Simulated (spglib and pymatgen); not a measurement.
## MoAs₂ in C2/m

Space group C2/m (No. 12); a = 9.070 Å, b = 3.325 Å, c = 7.749 Å, α = γ = 90.00°, β = 119.36°

| atom | site | symmetry | x | y | z |
|---|---|---|---|---|---|
| Mo | 4i | m | 0.3460 | 0.0000 | 0.2977 |
| As | 4i | m | 0.1457 | 0.5000 | 0.0317 |
| As | 4i | m | 0.0971 | 0.0000 | 0.3948 |

### Question
Decompose the zone-centre vibrations into irreducible representations and say which are IR or Raman active.

### Answer
Point group 2/m, 6 atoms in the primitive cell, 18 modes. Γ = 6Ag + 3Bg + 3Au + 6Bu. Acoustic: Au + 2Bu. IR active: 2Au + 4Bu. Raman active: 6Ag + 3Bg. Silent: none. (Labels as in phonopy's character tables, standard setting.)

### Question
Can this crystal be polar, piezoelectric or chiral, and how many independent tensor components has it?

### Answer
- Point group = 2/m
- Centre of inversion = yes
- Chiral (Sohncke) group = no
- Spontaneous polarisation = forbidden
- Dielectric tensor = 4 independent; non-zero ε11, ε22, ε33, ε13
- Piezoelectric tensor = all zero
- Elastic tensor = 13 independent; non-zero C11, C12, C13, C15, C22, C23, C25, C33, C35, C44, C46, C55, C66

(Cartesian frame: b along y, a along x; Voigt indices.)

The structure is the DFT-relaxed one (GGA, GGA+U or r2SCAN) of Materials Project entry mp-1337. (spglib and pymatgen; tolerance 0.01 Å.)
